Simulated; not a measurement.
# LaPt$_{3}$: one input, then a changed one

The cell comes from COD entry 2310234, which wasn't checked; take it as a given geometry.

First run: DFT, PBE, all-electron PAW with datasets made for the crystal, scalar-relativistic.

Command: `dft run input.yaml --threads 1 --pin off --max-ram 4096MiB --backend cpu --events-out ev --progress --plain --runs-dir out` The run took 47 s on 1 thread of Arm Neoverse V1, with other jobs on the host, peak memory 0.72 GiB.

```yaml
crystal:
  lattice:
    - [4.0745, 0.0, 0.0]
    - [0.0, 4.0745, 0.0]
    - [0.0, 0.0, 4.0745]
  atoms:
    - { symbol: La, position: [0.0, 0.0, 0.0] }
    - { symbol: Pt, position: [0.0, 0.5, 0.5] }
    - { symbol: Pt, position: [0.5, 0.0, 0.5] }
    - { symbol: Pt, position: [0.5, 0.5, 0.0] }
kpoints:
  mp_grid: { grid: [9, 9, 9] }
  band_path:
    path:
      - [0.0, 0.0, 0.0]
      - [0.0, 0.5, 0.0]
      - [0.5, 0.5, 0.0]
      - [0.0, 0.0, 0.0]
      - [0.5, 0.5, 0.5]
      - [0.0, 0.5, 0.0]
      - [0.5, 0.5, 0.5]
      - [0.5, 0.5, 0.0]
    npoints: 8
scf:
  occupations: { method: fermi_dirac, width: 0.05 }
hamiltonian:
  xc: pbe
  pseudopotentials: { kind: all_electron, datasets: crystal }
output:
  forces: true
  stress: true
  eigenvalues: true
  efg: { contact_densities: true }
```

Result: converged; pressure 22.7 GPa; 11 SCF iterations.

Spin polarisation is left out, and whether a magnetic state lies lower isn't shown here.

No spin–orbit coupling, which matters for the heavy atoms here.

A second input differs as follows:

```diff
@@ -24,4 +24,6 @@
 scf:
   occupations: { method: fermi_dirac, width: 0.05 }
+  mixing: { algorithm: anderson, beta: 0.005, ndim: 1 }
+  max_iter: 80
 hamiltonian:
   xc: pbe
```

What is wrong with it, and what does the program do?

The fault is mixing far too weak. The run did not converge (80 SCF iterations). The log ends:
```
SCF iter  76: F=—  HF=-1733984.281549 eV  |F-HF|=—  |Δ(HF+E_count)|=   1.91e-2  Δρ=8.48e-2  dr2=7.35e0  ethr=1.82e-2  ⟨swp⟩=2.0  Hψ=1451  notcnv=0
SCF iter  77: F=—  HF=-1733984.262691 eV  |F-HF|=—  |Δ(HF+E_count)|=   1.89e-2  Δρ=8.41e-2  dr2=7.24e0  ethr=1.79e-2  ⟨swp⟩=2.0  Hψ=1489  notcnv=0
SCF iter  78: F=—  HF=-1733984.244061 eV  |F-HF|=—  |Δ(HF+E_count)|=   1.86e-2  Δρ=8.34e-2  dr2=7.12e0  ethr=1.76e-2  ⟨swp⟩=2.0  Hψ=1453  notcnv=0
SCF iter  79: F=—  HF=-1733984.225657 eV  |F-HF|=—  |Δ(HF+E_count)|=   1.84e-2  Δρ=8.28e-2  dr2=7.02e0  ethr=1.74e-2  ⟨swp⟩=2.0  Hψ=1467  notcnv=0
SCF iter  80: F=—  HF=-1733984.207488 eV  |F-HF|=—  |Δ(HF+E_count)|=   1.82e-2  Δρ=8.22e-2  dr2=6.91e0  ethr=1.71e-2  ⟨swp⟩=2.0  Hψ=1480  notcnv=0
Error: did not converge after 80 iterations: dr2 = 6.91e0 (threshold 1.00e-7), under the density mixer `anderson`; raise `scf.max_iter`, which need not help a stalled SCF, or adjust the mixing (`scf.mixing`) or, under a smearing, its width (`scf.occupations.width`, in either direction: another width is another result); this SCF holds its density and magnetisation to the symmetry operations that it keeps, and cannot end on a state that breaks one of them: if the state sought breaks one, re-run with `crystal.symmetry.detect: false`, without `crystal.symmetry.time_reversal: true`, on a non-collinear deck whose state breaks time reversal, with `crystal.symmetry.time_reversal: false` beside it (there exact exchange or a DFT+U term alone can polarise the run; a magnetic state wants starting moments), where the deck allows it (that run may end on another state, and need not converge either); this run sums exchange and correlation on more points than the dense box has (`basis.xc_grid`), where a deck that converges on the dense box may not converge: try another level (where the key is left out runs that use forces, runs that use the stress, dielectric runs by a finite field, finite-displacement phonons, runs of phonons.displacement_patterns under a GGA or a meta-GGA, phonons by method: dfpt, dielectric runs by the response, runs on support functions, runs on PAW files under a meta-GGA or a hybrid on one, runs at kind: all_electron or under a hybrid on a GGA, runs under a text's formulas of a gradient, and runs on PAW files that evaluate rPW86 or Becke's exchange or LYP's correlation can take a finer level, which can go by the root key accuracy; a number is taken as typed), or, where it is served, `1`, the dense box, on which forces and the stress change with where the atoms sit on the grid; a lower level also moves a field's Born charges, by the response (dielectric, § Limitations, in the input reference) or by a finite field; under a meta-GGA, try another mixer (`scf.mixing.algorithm: broyden`); mind that the stability of the state on which such a run converges can go unchecked at the default of `scf.lower_state_search`; see `basis.xc_grid`, Limitations
```
